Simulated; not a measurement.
## Calculated with an electronic-structure code: CsYbS2, settings compared

input.yaml:

```yaml
crystal:
  lattice:
    - [2.021245, 3.500897, 0.0]
    - [-2.021245, 3.500897, 0.0]
    - [0.0, 0.0, 16.065249]
  atoms:
    - { symbol: Cs, position: [0.3333, 0.3334, 0.25] }
    - { symbol: Cs, position: [0.6666, 0.6667, 0.75] }
    - { symbol: Yb, position: [0.0, 0.0, 0.0] }
    - { symbol: Yb, position: [0.0, 0.0, 0.5] }
    - { symbol: S, position: [0.3333, 0.3334, 0.59251] }
    - { symbol: S, position: [0.6666, 0.6667, 0.09251] }
    - { symbol: S, position: [0.3333, 0.3334, 0.90749] }
    - { symbol: S, position: [0.6667, 0.6667, 0.40749] }
  symmetry: { tolerance: 0.0003 }
kpoints:
  mp_grid: { grid: [5, 5, 2], shift: [0, 0, 0] }
magnetization:
  spin_polarized: false
scf:
  occupations: { method: cold, width: 0.0269 }
hamiltonian:
  pseudopotentials: { kind: paw }
  xc: r2scan
basis:
  ecutwfc: 500
output:
  forces: true
  stress: true
  eigenvalues: true
  write_density: true
  write_potential: true
  elf: true
  volumetric_format: npy
```

The command:

```bash
dft run input.yaml --threads 1 --pin off --max-ram 2560MiB --backend cpu --events-out ev --progress --plain --runs-dir out
```

Origin of the cell: a known structure type with other elements, at an estimated volume, so it need not be a known compound.

Output of this run (shortened):

```
Warning: the atoms were moved onto the symmetric positions of the space group found under crystal.symmetry.tolerance 3.0e-4 (fractional; no operation is sought that the atoms, as they stand i […]
Pseudopotentials: kind: paw
Pseudopotential: Cs, paw, valence charge 9, recommended cutoff 500 eV (meta_gga), Cs.paw
Pseudopotential: Yb, paw, valence charge 24, recommended cutoff 500 eV (meta_gga), Yb.paw
Pseudopotential: S, paw, valence charge 6, recommended cutoff 500 eV (meta_gga), S.paw
Functional definition: r2SCAN
  exchange = r2scan_x(k0 = k0, k1 = k1, a1 = a1)
  correlation = r2scan_c
Crystal: 8 atoms, lattice volume = 227.361 Å³
Basis set: ecut = 500 eV, 5825 PW (Γ), exchange–correlation on 120×120×480 points (64 copies of the dense FFT grid, shifted against one another)
Bands: 54, of which v1, the nominal top of the filled ones, is band 45 counted from 1 (44 counted from 0)
[… 12 lines left out …]
Initial density: superposition of atomic densities (chi_scale 0.1, normalization cell, long waves kept (reshape's long-wave potential 0.23 eV rms))
Functional: x = r2scan, c = r2scan; τ floored in thin density (d = 2e-4 eV/Å³)
SCF iter   1: F=—  HF=-42626.613341 eV  Δρ=1.47e-1  dr2=8.86e1  dr2_τ=1.19e-1
SCF iter   2: F=—  HF=-42650.500208 eV  S|Δr|=    0.00e0  Δρ=1.48e-1  dr2=3.80e1  dr2_τ=6.13e-1  defer=29
SCF iter   3: F=—  HF=-42629.438777 eV  S|Δr|=    0.00e0  Δρ=1.06e-1  dr2=2.05e1  dr2_τ=1.17e-1  defer=45
SCF iter   4: F=—  HF=-42623.364399 eV  S|Δr|=    0.00e0  Δρ=6.51e-2  dr2=1.04e1  dr2_τ=4.62e-2  defer=39
SCF iter   5: F=—  HF=-42622.023355 eV  S|Δr|=    0.00e0  Δρ=4.60e-2  dr2=4.37e0  dr2_τ=8.51e-3  defer=29
[… 8 lines left out …]
SCF iter  14: F=—  HF=-42621.385191 eV  S|Δr|=    0.00e0  Δρ=6.97e-5  dr2=8.40e-6  dr2_τ=5.08e-8  defer=36
SCF iter  15: F=—  HF=-42621.385347 eV  S|Δr|=    0.00e0  Δρ=3.01e-5  dr2=1.86e-6  dr2_τ=2.00e-8  defer=36
SCF iter  16: F=—  HF=-42621.385347 eV  S|Δr|=    0.00e0  Δρ=7.81e-6  dr2=1.54e-7  dr2_τ=1.76e-9  defer=36
SCF iter  17: F=—  HF=-42621.385347 eV  S|Δr|=    0.00e0  Δρ=1.40e-5  dr2=4.05e-7  dr2_τ=6.30e-10
SCF iter  18: F=-42621.385347 eV  HF=-42621.385347 eV  S|Δr|=    0.00e0  Δρ=1.54e-6  dr2=5.24e-9  dr2_τ=1.65e-10
SCF 1 converged in 18 iterations: F = -42621.385347 eV  dr2 = 5.24e-9
SCF converged after 18 iterations
Stability not checked: this state was not tested for a lower state beside it, because cold or Methfessel-Paxton smearing, or corrected tetrahedra, fill the levels in a way that the test cannot read (fill_not_monotonic; […]
Free energy (F): -42621.385347 eV
Harris-Foulkes:  -42621.385347 eV  (|F-HF|=6.53e-9)
Internal energy: -42621.381543 eV  (E = F + TS)
E sigma→0 (E₀):  -42621.384079 eV
Entropy (-TS):   -0.003804 eV (-0.475 meV/atom)
Fermi energy:    6.996842 eV
--- Per-component energies (eV) ---
  E_band       = -199.057712
  E_kinetic    = 1441.429898
  E_local      = -17283.047289  (includes V_loc(G=0)·N_el)
  E_nonlocal   = 1211.152642
  E_hartree    = 7636.241895
  E_xc         = -1027.219323
  E_vxc        = -1129.932412  (∫ρ·V_xc dr)
  E_paw        = -27321.548550  (= ΣΔE_a)
  E_vpaw       = 229.208510  (= ΣTr[D̂ρ^β])
  E_aug_tail   = 0.000007  (compensation charges beyond the density's cutoff)
  E_vtau       = 59.656579  (kinetic-family band-sum trace: ∫τ·v_τ [+ j·A + Jᵃ·Aᵃ] dr)
  E_ewald      = -7279.749927
  E_core_change = 1.359104  (= ΣΔE_core)
  E_smearing   = -0.003804  (= −TS)
  Σ components = -42621.385347   (vs F -42621.385347, Δ=0.00e0)
--- Forces (eV/Å), atoms counted from 1 ---
[… 3 lines left out …]
  atom   4  Yb    -0.000000    -0.000000     0.000000
  atom   5  S      0.000000     0.000000    -0.341911
  atom   6  S      0.000000    -0.000000    -0.341911
  atom   7  S      0.000000     0.000000     0.341911
  atom   8  S      0.000000    -0.000000     0.341911
  max |Σ_I F_I| component: 1.11e-16 eV/Å
--- Stress (GPa, compression-positive) ---
       -0.299823      -0.000000       0.000000
        0.000000      -0.299823       0.000000
        0.000000       0.000000      -0.467615
  P = ⅓ Tr σ = -0.3558 GPa (-3.558 kbar)
```

The same input was run again with these changes:

1. `basis.ecutwfc` 500 → "18.4 Ry"; `scf.mixing.algorithm` default → broyden; `scf.mixing.beta` default → 0.7; `scf.mixing.ndim` default → 8
2. `basis.ecutwfc` 500 → "36.7 Ry"; `hamiltonian.hubbard` default → { sites: [{ species: Yb, l: f, u_eff: 3.0 }], double_counting: fll }; `scf.occupations.width` 0.0269 → 0.025
3. `basis.ecutwfc` 500 → "40.4 Ry"; `hamiltonian.pseudopotentials` { kind: paw } → { kind: paw, source: jth }
4. `hamiltonian.xc` r2scan → revpbe

| run | end | SCF iterations | P (GPa) | max force component (eV/Å) | moment (μB) | ΔE(σ→0) (meV/atom) |
| --- | --- | --- | --- | --- | --- | --- |
| base | converged | 18 | -0.36 | 0.342 | – | 0 |
| 1 | converged | 16 | 0.76 | 0.154 | – | 503.22 |
| 2 | converged | 21 | 0.13 | 0.288 | – | – |
| 3 | converged | 20 | 0.50 | 0.206 | – | – |
| 4 | converged | 17 | 1.99 | 0.163 | – | – |

Energies are compared only where functional, datasets, charge and starting cell are the same.

Not properties of the system: run 1 (too coarse or loose: `basis.ecutwfc` = "18.4 Ry").

Caveats of the base run: f shells without a U or exact exchange are poorly placed; no spin polarisation, so a magnetic state may lie lower; no spin-orbit coupling, though heavy elements are present; the k mesh is coarse if the cell is a metal.

Run 1: the cutoff lies below the datasets' advice.
Run 2: the cutoff lies below the datasets' advice.
Run 3: the cutoff lies below the datasets' advice.
Run 4: forces of this functional can be a tenth off on datasets made under PBE.

The base run ran for 18 s on 1 thread of Intel(R) Xeon(R) 6975P-C (Granite Rapids) (shared host), peak memory 1 GiB, from the program's own first density.
